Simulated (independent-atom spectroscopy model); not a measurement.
# X-ray reflectivity of Pd / IrO₂ / InP

Calculated: specular X-ray reflectivity by Parratt recursion with Névot-Croce roughness and Henke factors; no beam divergence or background; θ is the grazing angle of incidence, not 2θ. Photon energy 8047.8 eV; layers from the top.

| layer | density (g/cm³) | thickness (nm) | roughness of its top (nm) |
| --- | --- | --- | --- |
| Pd | 10.8 | 2.37 | 0.61 |
| IrO₂ | 10.92 | 6.07 | 0.16 |
| InP | 4.81 | substrate | 0.92 |

```
θ (°)  log₁₀ R
  0.1    -0.02
 0.15    -0.03
  0.2    -0.04
 0.25    -0.06
  0.3    -0.09
 0.35    -0.17
  0.4    -0.28
 0.45    -0.46
  0.5    -0.73
 0.55    -1.11
  0.6    -1.60
 0.65    -2.09
  0.7    -2.20
 0.75    -2.11
  0.8    -2.07
 0.85    -2.12
  0.9    -2.24
 0.95    -2.43
    1    -2.66
 1.05    -2.93
  1.1    -3.17
 1.15    -3.30
  1.2    -3.33
 1.25    -3.33
  1.3    -3.36
 1.35    -3.44
  1.4    -3.57
 1.45    -3.73
  1.5    -3.93
 1.55    -4.15
  1.6    -4.36
 1.65    -4.52
  1.7    -4.62
 1.75    -4.70
  1.8    -4.78
 1.85    -4.89
  1.9    -5.03
 1.95    -5.20
    2    -5.38
 2.05    -5.55
  2.1    -5.66
 2.15    -5.71
  2.2    -5.72
 2.25    -5.73
  2.3    -5.75
 2.35    -5.78
  2.4    -5.82
 2.45    -5.87
  2.5    -5.92
 2.55    -5.96
  2.6    -6.01
 2.65    -6.06
  2.7    -6.11
 2.75    -6.17
  2.8    -6.24
 2.85    -6.31
  2.9    -6.38
 2.95    -6.46
    3    -6.55
 3.05    -6.63
```

The reflectivity stays below one half from 0.45° on. Away from its ends the grid shows 1 minimum deeper than 0.02 in log₁₀ R, and log₁₀ R is -6.6 at 3.05°.
